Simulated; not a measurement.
**BiF3-type PaH₃**

Method: PBEsol, scalar-relativistic; collinear spin; PAW, 420 eV, 10×10×10 k-mesh, Gaussian smearing of 0.05 eV; PAW files: the program's generated set soft_2.

```
CELL_PARAMETERS angstrom
0.00000 2.61839 2.61839
2.61839 0.00000 2.61839
2.61839 2.61839 0.00000
ATOMIC_POSITIONS crystal
Pa 0.00000 0.00000 0.00000
H 0.50000 0.50000 0.50000
H 0.25000 0.25000 0.25000
H 0.75000 0.75000 0.75000
```

The cell came from substitution into a structure type; whether the compound takes it is for experiment to say.

Magnetic state: ferromagnetic, site spin moments Pa 0.91; H 0.09 μB.

The run above is the reference. The same cell was run again with other input settings; several of them aren't fit for production, so the rows show the settings' effect and aren't properties of the material.

| keys changed | outcome | ΔE (meV/atom) | P (GPa) | gap on the mesh (eV) | cell moment (μB) | largest force component (eV/Å) | SCF iterations | rough core-seconds | new warnings |
| --- | --- | --- | --- | --- | --- | --- | --- | --- | --- |
| none (reference) | converged | 0.0 | -0.1 | metal | 1.89 | 0.000 | – | – | – |
| scf.n_extra_bands: 8; hamiltonian.hubbard: {"sites": [{"species": "Pa", "l": "f", "u_eff": 2.0}], "double_counting": "amf"} | converged | – | 4.9 | metal | 1.98 | 0.000 | 35 | 90 | filled band counts differ across k points; reached outside group |
| accuracy: "high"; basis.ecutwfc: 420 → "29.4 Ry" | converged | 0.9 | -0.1 | metal | 1.89 | 0.000 | 15 | 5 | cutoff below recommended |
| basis.ecutrho_ratio: 4 → 6; scf.occupations.width: 0.05 → null; scf.occupations.method: "gaussian" → "tetrahedron_uncorrected" | converged | 3.5 | 0.1 | metal | 1.92 | 0.000 | 16 | 7 | band table not solved further |
| kpoints.mp_grid.grid: [10, 10, 10] → [5, 5, 5]; scf.convergence.dr2_threshold: 1e-09 | converged | -1.9 | -0.7 | metal | 1.60 | 0.000 | 16 | 2.6 | stress scf threshold loose |
| scf.algorithm: "density_mixing" | converged | 0.0 | -0.1 | metal | 1.89 | 0.000 | 13 | 6 | – |

ΔE is the energy with the smearing extrapolated to zero. It is left out where the change alters the Hamiltonian or the spin treatment. The varied runs start from atomic densities (corrected by the program's trained start where that serves), with the default search for lower states unless a row changes it, while the reference went on from a saved state, so a magnet may end in another state whatever the setting.

Question: What happens with these changes: basis.xc_grid: 4; scf.occupations.method: "gaussian" → "tetrahedron"; scf.occupations.width: 0.05 → null?

Answer: outcome converged, ΔE (meV/atom) 0.0, P (GPa) 0.0, gap on the mesh (eV) metal, cell moment (μB) 1.92, largest force component (eV/Å) 0.000, SCF iterations 16, rough core-seconds 7, new warnings band table not solved further; tetrahedron derivatives may miss energy slope.

Question: What happens with these changes: hamiltonian.dispersion: "d3bjatm"?

Answer: outcome converged, P (GPa) -3.1, gap on the mesh (eV) metal, cell moment (μB) 1.89, largest force component (eV/Å) 0.000, SCF iterations 13, rough core-seconds 6.

The pair part of a dispersion correction pulls inward (a three-body part mostly pushes out), and in metals and ionic crystals with large ions it often overbinds.

1 further run (cut off, refused for memory, with changed atoms or starts, or in doubt) is left out.

Of the reference: For elements this heavy, spin–orbit coupling would shift levels and gaps; it isn't included here. The run wasn't fully tested for a lower electronic state. Site moments are of spin, integrated over atomic spheres. No antiparallel order was tried.

Hardware used for the timed runs behind this: 4 threads of Arm Neoverse V2. The hosts were shared, and the program was a development build.
